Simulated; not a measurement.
ZrO2 in space group P6_3/mmc (No. 194; Zr on 2c, O on 4f), plane-wave PAW PBE, all energies at zero smearing, with the estimated change up to a 700 eV cutoff added, with one set of potentials and settings (totals compare only within such a set). Cell of 6 atoms (2 Zr, 4 O): -10643.547 eV.

| element | reference phase | E (eV/atom) |
|---|---|---|
| Zr | P6_3/mmc, 2 atoms in the cell | -4183.8362 |
| O | C2/m, 4 atoms in the cell, spin-polarised | -565.0000 |

Formation energy per atom, worked out: (-10643.547 − 2×(-4183.8362) − 4×(-565.0000))/6 = -2.646 eV/atom (-255 kJ per mol of atoms), at 0 K, without zero-point energy or fitted corrections.

A made-up cell: these elements were put on the sites of a structure type; neither database checked (COD, Materials Project) lists it. It is not the phase usual at ambient conditions (space group No. 14). The PBE relaxation kept the symmetry of its start; its stability against distortions is not shown here. The run is not spin-polarised. A crystal of weakly bound layers computed without a dispersion correction: the cell and the soft elastic constants depend strongly on that. The references are the lowest solids computed at this level, not always the standard phases (solids in place of the gases).

Potentials: the later of the program's two PAW sets.
